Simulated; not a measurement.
GaNi3C:
Space group Pm-3m (No. 221); a = 3.733 Å, b = 3.733 Å, c = 3.733 Å, α = 90.00°, β = 90.00°, γ = 90.00°

| atom | site | symmetry | x | y | z |
|---|---|---|---|---|---|
| Ga | 1a | m-3m | 0.0000 | 0.0000 | 0.0000 |
| C | 1b | m-3m | 0.5000 | 0.5000 | 0.5000 |
| Ni | 3c | 4/mm.m | 0.0000 | 0.5000 | 0.5000 |

Relaxed with PBEsol.

Q: Which orbitals make up the states near the Fermi level in PBEsol (plane waves, PAW)?

A: Within 0.5 eV of the Fermi level: Ni 3d 70 %, C 2p 14 %, Ga 4p 9 %. Projections are on Löwdin-orthogonalised atomic valence shells; empty p or d shells of many metals are not among them.

Q: Tabulate the density of states.

A: States/eV per cell of 5 atoms, in 0.25 eV bins, energy from the Fermi level.

```tsv
E (eV)	total	Ni 3d	Ga 4p	C 2p
-7.85	0.89	0.19	0.10	0.27
-7.60	1.16	0.39	0.10	0.47
-7.35	1.17	0.40	0.10	0.49
-7.10	1.26	0.42	0.11	0.50
-6.85	2.13	0.74	0.14	0.61
-6.60	2.20	0.82	0.14	0.68
-6.35	2.37	0.94	0.16	0.79
-6.10	2.55	1.07	0.18	0.86
-5.85	2.42	1.08	0.13	0.87
-5.60	2.50	1.16	0.08	1.01
-5.35	2.40	1.12	0.07	1.02
-5.10	2.01	0.89	0.05	0.93
-4.85	1.90	0.86	0.11	0.81
-4.60	1.81	0.94	0.29	0.44
-4.35	2.58	1.51	0.62	0.22
-4.10	3.02	1.91	0.79	0.07
-3.85	4.35	3.04	0.99	0.06
-3.60	9.41	7.47	1.41	0.21
-3.35	6.34	5.03	1.04	0.06
-3.10	3.42	2.94	0.31	0.04
-2.85	4.08	3.89	0.03	0.03
-2.60	6.43	6.14	0.10	0.02
-2.35	10.13	9.59	0.23	0.06
-2.10	12.42	11.68	0.15	0.14
-1.85	4.20	4.04	0.03	0.05
-1.60	10.81	10.53	0.03	0.09
-1.35	9.54	9.27	0.06	0.04
-1.10	6.11	5.99	0.03	0.02
-0.85	2.34	2.27	0.03	0.03
-0.60	3.30	2.71	0.28	0.21
-0.35	5.89	4.51	0.47	0.61
-0.10	2.27	1.52	0.22	0.38
0.15	2.28	1.40	0.22	0.43
0.40	1.44	0.82	0.11	0.35
0.65	0.92	0.47	0.06	0.25
0.90	4.00	1.90	0.15	0.95
1.15	2.26	0.93	0.16	0.51
1.40	1.54	0.55	0.18	0.31
1.65	1.20	0.42	0.19	0.22
1.90	0.67	0.22	0.20	0.11
2.15	0.77	0.23	0.27	0.12
2.40	0.88	0.24	0.34	0.14
2.65	1.07	0.27	0.44	0.17
2.90	2.48	0.59	1.06	0.32
3.15	3.09	0.66	1.39	0.49
3.40	2.96	0.64	1.29	0.57
3.65	2.43	0.53	1.03	0.52
3.90	1.75	0.36	0.81	0.34
4.15	1.38	0.27	0.67	0.24
4.40	1.15	0.22	0.59	0.18
4.65	1.01	0.18	0.53	0.13
```

A made-up cell: these elements were put on the sites of a structure type; the Crystallography Open Database copy checked does not list it. Whether it is the stable phase at ambient conditions was not checked. Symmetry was held in the PBEsol relaxation; whether a distortion lowers the energy is not shown. The workflow began spin-polarised and lost its moments. Spin–orbit coupling is left out wherever it is not named.

Potentials: the earlier of the program's two PAW sets. The files were generated under PBE; for other functionals the program regenerates the frozen cores, and for LDA and PBEsol the local potential too.
